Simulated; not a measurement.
A starting guess for Bi:

```
CELL_PARAMETERS angstrom
      2.27160     1.31151     3.96008
     -2.27160     1.31151     3.96008
      0.00000    -2.62302     3.96008
ATOMIC_POSITIONS crystal
  Bi 0.23700 0.23700 0.23700
  Bi 0.76300 0.76300 0.76300
```

### Question
What pressure and largest force component does plane-wave PAW r²SCAN find here?

### Answer
0.2 GPa and 0.31 eV/Å.

### Question
Cell and atoms are relaxed under the start's symmetry. What changes?

### Answer
The volume grows by 3.6 % and the energy changes by -10 meV/atom; space group R-3m. Structure at the end of this first relaxation, on a coarse k-mesh:
```
CELL_PARAMETERS angstrom
      2.26837     1.30964     4.11484
     -2.26837     1.30964     4.11484
      0.00000    -2.61929     4.11484
ATOMIC_POSITIONS crystal
  Bi 0.23172 0.23172 0.23172
  Bi 0.76828 0.76828 0.76828
```

Symmetry was held in the r²SCAN relaxation. Spin–orbit coupling is left out wherever it is not named.

Potentials: the earlier of the program's two PAW sets. The files were generated under PBE; for other functionals the program regenerates the frozen cores, and for LDA and PBEsol the local potential too.
